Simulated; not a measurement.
**ZrBrN: vacancy hop by nudged elastic band**

Launch command:

```bash
dft run input.yaml --threads 4 --pin off --max-ram 8192MiB --backend cpu --events-out ev --progress --plain --runs-dir out
```

input.yaml:

```yaml
crystal:
  lattice:
    - [8.194198, 0.0, 0.0]
    - [0.0, 7.129112, 0.0]
    - [0.0, 0.0, 8.661045]
  atoms:
    - { symbol: Zr, position: [-4.54e-05, 0.25057595, 0.09445096] }
    - { symbol: Zr, position: [0.24632144, 0.00518251, 0.90249833] }
    - { symbol: "N", position: [-0.00063171, -0.0067511, 0.96229814] }
    - { symbol: "N", position: [0.24902366, 0.25529638, 0.03529991] }
    - { symbol: Br, position: [0.00075799, 0.00348237, 0.35046288] }
    - { symbol: Br, position: [0.24561316, 0.25114283, 0.64839513] }
    - { symbol: Zr, position: [-0.00152926, 0.750329, 0.09697216] }
    - { symbol: Zr, position: [0.2511146, 0.49670412, 0.90514479] }
    - { symbol: "N", position: [-0.00342463, 0.49888334, 0.96650099] }
    - { symbol: "N", position: [0.25382894, 0.75074723, 0.03602571] }
    - { symbol: Br, position: [-0.00264595, 0.49963099, 0.34906843] }
    - { symbol: Br, position: [0.24881616, 0.75145967, 0.65170064] }
    - { symbol: Zr, position: [0.49916095, 0.24912488, 0.09385942] }
    - { symbol: Zr, position: [0.74935249, 0.00024845, 0.90684294] }
    - { symbol: "N", position: [0.49926079, -0.00326565, 0.96303103] }
    - { symbol: "N", position: [0.75312468, 0.25066576, 0.03635069] }
    - { symbol: Br, position: [0.50052005, -0.00363003, 0.34697412] }
    - { symbol: Br, position: [0.75064904, 0.25261259, 0.65070624] }
    - { symbol: Zr, position: [0.75058787, 0.49631635, 0.90759097] }
    - { symbol: "N", position: [0.49986828, 0.49973112, 0.96377217] }
    - { symbol: "N", position: [0.74909165, 0.74954791, 0.03621536] }
    - { symbol: Br, position: [0.49939517, 0.5017776, 0.34921816] }
    - { symbol: Br, position: [0.75398911, 0.75048214, 0.65021713] }
kpoints:
  mp_grid: { grid: [2, 2, 2] }
magnetization:
  spin_polarized: false
scf:
  occupations: { method: fermi_dirac, width: 0.1 }
hamiltonian:
  pseudopotentials: { kind: paw }
  xc: pbe
basis:
  ecutwfc: 420
neb:
  images: 5
  relax_end_points: true
  climbing: true
  f_tol: 0.05
  max_iterations: 40
  order_check: false
  final_atoms:
    - { symbol: Zr, position: [-4.54e-05, 0.25057595, 0.09445096] }
    - { symbol: Zr, position: [0.24632144, 0.00518251, 0.90249833] }
    - { symbol: "N", position: [-0.00063171, -0.0067511, 0.96229814] }
    - { symbol: "N", position: [0.24902366, 0.25529638, 0.03529991] }
    - { symbol: Br, position: [0.00075799, 0.00348237, 0.35046288] }
    - { symbol: Br, position: [0.24561316, 0.25114283, 0.64839513] }
    - { symbol: Zr, position: [-0.00152926, 0.750329, 0.09697216] }
    - { symbol: Zr, position: [0.49829484, 0.74683394, 1.09921699] }
    - { symbol: "N", position: [-0.00342463, 0.49888334, 0.96650099] }
    - { symbol: "N", position: [0.25382894, 0.75074723, 0.03602571] }
    - { symbol: Br, position: [-0.00264595, 0.49963099, 0.34906843] }
    - { symbol: Br, position: [0.24881616, 0.75145967, 0.65170064] }
    - { symbol: Zr, position: [0.49916095, 0.24912488, 0.09385942] }
    - { symbol: Zr, position: [0.74935249, 0.00024845, 0.90684294] }
    - { symbol: "N", position: [0.49926079, -0.00326565, 0.96303103] }
    - { symbol: "N", position: [0.75312468, 0.25066576, 0.03635069] }
    - { symbol: Br, position: [0.50052005, -0.00363003, 0.34697412] }
    - { symbol: Br, position: [0.75064904, 0.25261259, 0.65070624] }
    - { symbol: Zr, position: [0.75058787, 0.49631635, 0.90759097] }
    - { symbol: "N", position: [0.49986828, 0.49973112, 0.96377217] }
    - { symbol: "N", position: [0.74909165, 0.74954791, 0.03621536] }
    - { symbol: Br, position: [0.49939517, 0.5017776, 0.34921816] }
    - { symbol: Br, position: [0.75398911, 0.75048214, 0.65021713] }
```

Origin of the cell: a database entry, scaled a little.

The cell is 2×2×1 cells of ZrBrN with one Zr taken out; atom 8 (Zr) hops into the empty site, 3.18 Å away before the end points are relaxed. All atoms were shaken by about 0.02 Å first.

Output (shortened):

```
Warning: neb: disabling space-group detection — the band's intermediate images generally break the endpoint symmetry, so no spatial operation reduces the k-mesh or symmetrises the density, ex […]
Pseudopotentials: kind: paw
Pseudopotential: Zr, paw, valence charge 12, recommended cutoff 420 eV (normal), Zr.paw
Pseudopotential: N, paw, valence charge 5, recommended cutoff 420 eV (normal), N.paw
Pseudopotential: Br, paw, valence charge 7, recommended cutoff 420 eV (normal), Br.paw
Functional definition: PBE
  exchange = pbe_x(kappa = kappa, mu = beta*pi^2/3)
  correlation = pbe_c(beta = beta)
parallel-image band execution: 2 concurrent image workers
NEB image 0
Crystal: 23 atoms, lattice volume = 505.955 Å³
Basis set: ecut = 420 eV, 9853 PW (Γ), exchange–correlation on 120×96×120 points (8 copies of the dense FFT grid, shifted against one another)
[… 9 lines left out …]
Initial density: superposition of atomic densities (neutral atoms: chi_scale 0, normalization atom), corrected by the library's trained network
Functional: x = pbe(κ = 0.804, μ = 0.219515), c = pbe(β = 0.066725)
SCF iter   1: F=—  HF=-54650.680915 eV  Δρ=6.37e-3  dr2=3.32e-1  defer=46
SCF iter   2: F=—  HF=-54650.648635 eV  Δρ=2.87e-3  dr2=7.91e-2  defer=98
SCF iter   3: F=—  HF=-54650.639866 eV  Δρ=1.17e-3  dr2=1.59e-2  defer=98
[… 3 lines left out …]
SCF iter   7: F=—  HF=-54650.637559 eV  Δρ=2.85e-5  dr2=7.81e-6  defer=80
SCF iter   8: F=—  HF=-54650.637559 eV  Δρ=7.08e-6  dr2=6.08e-7  defer=80
SCF iter   9: F=-54650.637559 eV  HF=-54650.637559 eV  Δρ=2.58e-6  dr2=7.20e-8
NEB iter   1: max|band force component| = 1.619e1 eV/Å  barrier→ = 14.3657 eV  barrier← = 14.3657 eV  Δτ_max = 0.2000 Å  (79 SCF iters)
NEB iter   2: max|band force component| = 7.073e0 eV/Å  barrier→ = 6.9788 eV  barrier← = 6.9788 eV  Δτ_max = 0.1976 Å  (57 SCF iters)
NEB iter   3: max|band force component| = 3.271e0 eV/Å  barrier→ = 4.4507 eV  barrier← = 4.4507 eV  Δτ_max = 0.1988 Å  (52 SCF iters)
NEB iter   4: max|band force component| = 1.263e0 eV/Å  barrier→ = 3.3926 eV  barrier← = 3.3926 eV  Δτ_max = 0.1995 Å  (53 SCF iters)
NEB iter   5: max|band force component| = 6.365e-1 eV/Å  barrier→ = 3.0871 eV  barrier← = 3.0871 eV  Δτ_max = 0.1056 Å  (50 SCF iters)
NEB iter   6: max|band force component| = 3.409e-1 eV/Å  barrier→ = 2.9905 eV  barrier← = 2.9905 eV  CI = image 3  Δτ_max = 0.0675 Å  (47 SCF iters)
NEB iter   7: max|band force component| = 1.516e-1 eV/Å  barrier→ = 2.9627 eV  barrier← = 2.9627 eV  CI = image 3  Δτ_max = 0.0583 Å  (46 SCF iters)
NEB iter   8: max|band force component| = 7.516e-2 eV/Å  barrier→ = 2.9577 eV  barrier← = 2.9577 eV  CI = image 3  Δτ_max = 0.0289 Å  (40 SCF iters)
NEB iter   9: max|band force component| = 4.396e-2 eV/Å  barrier→ = 2.9545 eV  barrier← = 2.9545 eV  CI = image 3  Δτ_max = 0.0000 Å  (38 SCF iters)
--- NEB band (7 images, 9 band iterations, 462 SCF iterations, 108 more in tests of the images' electronic states and relaxations of end points) ---
  forward barrier  = 2.954506 eV
  backward barrier = 2.954507 eV
  lagrangian_above_aufbau_ev (what the smearing adds, to first order; not taken off the barriers): saddle image -0.221250 eV, end points -0.213027 and -0.213001 eV
  climbing image's point = of an order that was not read
  energies are F+E_penalty+E_count in eV, relative to image 0
  image     s (Å)  Δ vs image 0  max|band force component| (eV/Å)
      0    0.0000      0.000000                                 —
      1    0.8982      0.333457                          3.588e-2
      2    1.7963      1.217345                          4.271e-2
  *   3    2.6943      2.954506                          4.204e-2
      4    3.5921      1.216563                          4.396e-2
      5    4.4901      0.333205                          3.597e-2
      6    5.3882     -0.000001                                 —
```

The converged band:

```csv
image,path over all atoms (Å),ΔF (eV),Zr x,y,z (Å)
0,0.00,0.000,2.09,3.59,7.78
1,0.90,0.333,2.20,3.69,8.02
2,1.80,1.217,2.45,3.96,8.46
3,2.69,2.955,3.07,4.46,8.66
4,3.59,1.217,3.69,4.96,8.86
5,4.49,0.333,3.94,5.22,9.31
6,5.39,0.000,4.05,5.32,9.55
```

Highest image (3), forces in eV/Å:

```xyz
23
Lattice="8.194 0.000 0.000 0.000 7.129 0.000 0.000 0.000 8.661" Properties=species:S:1:pos:R:3:forces:R:3 pbc="T T T" image=3
Zr    0.071    1.858    0.989   -0.016    0.019    0.001
Zr    2.000    0.235    7.719    0.038   -0.012   -0.006
N    -0.052    0.071    8.424   -0.002    0.008    0.002
N     2.101    1.853    0.403    0.009   -0.006    0.000
Br   -0.195    0.060    3.068    0.006   -0.001    0.003
Br    2.040    1.577    5.489   -0.001    0.003    0.005
Zr   -0.223    5.375    1.013   -0.014    0.003   -0.001
Zr    3.070    4.456    8.661   -0.003    0.002   -0.001
N     0.055    3.636    8.559   -0.020   -0.005    0.015
N     1.796    5.844    0.628   -0.007   -0.009   -0.003
Br   -0.052    3.616    3.099   -0.003   -0.006   -0.001
Br    2.268    5.022    6.144    0.003    0.009    0.006
Zr    4.139    1.547    0.943   -0.042    0.011    0.007
Zr    6.068   -0.076    7.672    0.018   -0.019   -0.002
N     4.038   -0.070    8.258   -0.008    0.006    0.000
N     6.191    1.712    0.238   -0.001   -0.006   -0.004
Br    4.099    0.204    3.173    0.001   -0.003   -0.005
Br    6.334    1.723    5.593   -0.006    0.001   -0.003
Zr    6.362    3.537    7.648    0.017    0.001    0.000
N     4.344    3.067    8.034    0.014    0.004    0.006
N     6.084    5.275    0.102    0.019    0.004   -0.016
Br    3.872    3.889    2.518   -0.003   -0.009   -0.006
Br    6.191    5.296    5.563    0.003    0.006    0.001
```

Barrier of this path: 2.95 eV forwards, 2.95 eV backwards, after 9 band iterations.

Caveats: no moments, though an odd count or open d shells may carry them; the k mesh is coarse if the cell is a metal; a small cell with a neutral vacancy and no spin, whose shape can make like sites unlike; the cell is held at a rescaled volume, and strain moves barriers; the hop was drawn among near neighbours and need not be the easiest path; few images and a loose tolerance, and neither the top nor the ends were tested for their order.

The run took 8 min on 4 threads of Arm Neoverse V2, with other jobs on the host, peak memory 2.6 GiB, from the program's own first density.
